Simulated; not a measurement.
**Relaxing an invented NaHg3 structure**

Method: DFT PBE, scalar-relativistic, plane waves, PAW. Cutoff 420 eV, Gaussian smearing, Γ-centred meshes. Cell and atoms relax first on a coarse mesh and then on a finer one. In between, the cell is made exact in the group found at 0.06 Å. In metals the finer mesh still leaves noise of several meV/atom or more. The steps can't lower the symmetry of their start. No spin polarisation.

A trial structure of NaHg3 was built thus: random cell by space group and Wyckoff sites (P6/mmm, No. 191). Its size is a rough estimate.

```
Na Hg
1.0
     4.19622    0.00000    0.00000
    -2.09811    3.63403    0.00000
     0.00000    0.00000    8.08506
Na Hg
1 3
Direct
  0.00000 0.00000 0.50000
  0.00000 0.00000 0.00000
  0.33333 0.66667 0.00000
  0.66667 0.33333 0.00000
```

Formation energies are uncorrected and refer to the elements' standard structures at the same level. The references include crystalline Hg.

Task: What does it relax into?

Result: The symmetry stays P6/mmm (No. 191). The volume per atom grows by 32.4 %, from 30.8 to 40.8 Å³. The shortest distance goes from 2.42 Å (Hg–Hg) to 2.98 Å (Na–Hg). The ratio c/a of the conventional cell changes by a factor of 0.55. The energy falls by about 2.2 eV/atom (the start's value is from the coarse mesh). Conventional cell: a = 5.626 Å, c = 5.954 Å. Around Na lie 2 Hg at 2.98 Å; around Hg on a site of symmetry 6/mmm lie 2 Na at 2.98 Å and 6 Hg at 3.25 Å; Hg on a site of symmetry -6m2 has 6 Hg at 3.25 Å.

```cif
data_structure
_symmetry_space_group_name_H-M 'P6/mmm'
_symmetry_Int_Tables_number 191
_cell_length_a 5.6256
_cell_length_b 5.6256
_cell_length_c 5.9542
_cell_angle_alpha 90.000
_cell_angle_beta 90.000
_cell_angle_gamma 120.000
_cell_volume 163.19
loop_
_atom_site_label
_atom_site_type_symbol
_atom_site_symmetry_multiplicity
_atom_site_Wyckoff_symbol
_atom_site_fract_x
_atom_site_fract_y
_atom_site_fract_z
_atom_site_occupancy
Na1 Na 1 b 0.00000 0.00000 0.50000 1
Hg1 Hg 1 a 0.00000 0.00000 0.00000 1
Hg2 Hg 2 c 0.33333 0.66667 0.00000 1
```

Task: How does it come out in energy, and is it a metal?

Result:

- Energy over the elements: −0.01 eV/atom
- Gap on the 12×12×8 mesh of the 4-atom cell: 0 eV (a metal)

The formation energy is too near zero to say whether this cell lies below the elements.

The last run used Gaussian smearing of 0.10 eV. For metals, differences of a few meV/atom aren't resolved. These runs have no spin–orbit coupling, which can matter for Hg. A structure relaxed within its symmetry needn't be a true minimum. In all, the 4 runs took 100 s on 1 thread of Intel(R) Xeon(R) 6975P-C (Granite Rapids), on a shared host.
